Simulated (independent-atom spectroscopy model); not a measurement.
AuCl: microprobe k-ratios

Material: AuCl, density 7.505 g/cm³ (from a DFT-relaxed cell). Simulated microprobe data: single-scattering Monte Carlo (8000 tracks, Dirac elastic cross sections, Joy-Luo stopping), k-ratios against notional pure-element standards, absorption on the way out, no fluorescence or Coster-Kronig feeding. H to Be give no line.

Input settings:

```yaml
task: "epma"
elements: ["Au", "Cl"]
counts: [1, 1]
density: 7.505   # g/cm^3
beam_energy: 15.0   # keV
take_off_angle: 40   # deg
```

Beam 15 keV at normal incidence, take-off angle 40°.

| line | mass share (%) | k-ratio | k / mass fraction | escaping fraction | mean depth (nm) |
| --- | --- | --- | --- | --- | --- |
| Au Mα | 84.8 | 0.825 | 0.97 | 0.79 | 240 |
| Cl Kα | 15.2 | 0.130 | 0.85 | 0.63 | 230 |

Run: 0.41 s of CPU time on 1 thread of Intel(R) Xeon(R) Processor @ 2.60GHz (shared host), peak memory 0.87 GiB. The time includes the standards where they had not yet been cached.
